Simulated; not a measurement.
# Mg₂Sn (Fddd): electronic heat capacity and spin susceptibility from the density of states

Theory: DFT PBE, scalar-relativistic, plane waves, PAW.

Cutoff 420 eV; k points 8×8×8 on the computed 6-atom cell (Γ-centred); Gaussian smearing, width 0.10 eV; no spin polarisation.

This form isn't the usual stable structure of the compound.

The density of states at the Fermi level is 2.312 states/eV in the cell of 6 atoms (2 formula units; both spins, tetrahedra on a 12×12×12 mesh).

Task: What Sommerfeld coefficient and Pauli susceptibility does this give?

Result: Per formula unit N(E_F) = 1.156 states/eV. γ = (π²/3) k_B² N(E_F) N_A = 2.357 mJ/(mol K²) per state/eV, so γ = 2.7 mJ/(mol K²), a mole of formula units. χ_P = μ_B² N(E_F) N_A = 3.23×10⁻⁵ emu/mol per state/eV gives 3.7×10⁻⁵ emu/mol. This is the bare band result: a measured γ of the same phase is as a rule larger by a factor 1 + λ from phonons and spin fluctuations, the spin part of χ is larger by the Stoner factor, and a measured χ also holds orbital and core terms. N(E_F) at one energy is sensitive to the mesh where the density of states has sharp peaks.

Cost: 1 run of about 2.2 core-minutes, on Intel Xeon 6975P-C (Granite Rapids) (shared hosts).